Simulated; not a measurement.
LiCl (rock salt, Fm-3m) at seven volumes, DFT-PBEsol with PAW potentials, scaled uniformly. One row is withheld.

```
V (Å³/atom)  P (GPa)  gap on the k-mesh (eV)
-----------  -------  ----------------------
14.778          4.05                    6.71
15.265          2.48                    6.68
15.753          1.14                    6.54
16.240          0.00                    6.35
16.727         -0.97                    6.18
17.214         -1.80                    6.02
17.701             ?                       ?
```

Fit the shown pressures and predict the withheld one.

Third-order Birch–Murnaghan: P = (3/2)B₀(x^(7/2) − x^(5/2))[1 + (3/4)(B′ − 4)(x − 1)] with x = (V₀/V)^(2/3). Least squares on the six rows gives V₀ = 16.240 Å³/atom, B₀ = 35.03 GPa, B′ = 4.29. At V = 17.701, x = 0.9442 and P = -2.51 GPa. The run itself gave -2.50 GPa.

Do the same for the gap.

A parabola in y = ln(V/V₀) gives E_g = 6.38 + (-5.4)y + (-18)y² eV; at y = 0.0861 that is 5.78 eV. The run gave 5.87 eV, so one smooth curve does not hold; the edges may move to other bands or points.

The PBEsol relaxation kept the symmetry of its start.

Potentials: the earlier of the program's two PAW sets. The files were generated under PBE; for other functionals the program regenerates the frozen cores, and for LDA and PBEsol the local potential too.
